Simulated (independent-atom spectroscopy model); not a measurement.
X-ray reflectivity of Ni / WO₃ / SiC

Calculated: specular X-ray reflectivity by Parratt recursion with Névot-Croce roughness and Henke factors; no beam divergence or background; θ is the grazing angle of incidence, not 2θ. Photon energy 10000 eV; layers from the top.

```csv
layer,density (g/cm³),thickness (nm),roughness of its top (nm)
Ni,8.28,9.96,0.82
WO₃,7,30,0.52
SiC,3.21,substrate,0.92
```

```tsv
θ (°)	log₁₀ R
0.07	-0.02
0.09	-0.03
0.11	-0.04
0.13	-0.04
0.15	-0.05
0.17	-0.06
0.19	-0.07
0.21	-0.08
0.23	-0.10
0.25	-0.12
0.27	-0.17
0.29	-0.27
0.31	-0.34
0.33	-0.51
0.35	-0.57
0.37	-0.75
0.39	-1.05
0.41	-1.18
0.43	-1.37
0.45	-1.86
0.47	-2.08
0.49	-2.01
0.51	-2.28
0.53	-2.35
0.55	-2.07
0.57	-2.05
0.59	-2.23
0.61	-2.29
0.63	-2.21
0.65	-2.26
0.67	-2.51
0.69	-2.77
0.71	-2.79
0.73	-2.87
0.75	-3.24
0.77	-3.80
0.79	-3.57
0.81	-3.48
0.83	-3.70
0.85	-3.65
0.87	-3.35
0.89	-3.27
0.91	-3.37
0.93	-3.50
0.95	-3.45
0.97	-3.42
0.99	-3.53
1.01	-3.80
1.03	-4.02
1.05	-4.07
1.07	-4.21
1.09	-4.66
1.11	-5.55
1.13	-5.12
1.15	-4.94
1.17	-5.01
1.19	-4.78
1.21	-4.50
1.23	-4.41
1.25	-4.47
```

The reflectivity stays below one half from 0.31° on. Away from its ends the grid shows 8 minima deeper than 0.02 in log₁₀ R, and log₁₀ R is -4.5 at 1.25°.
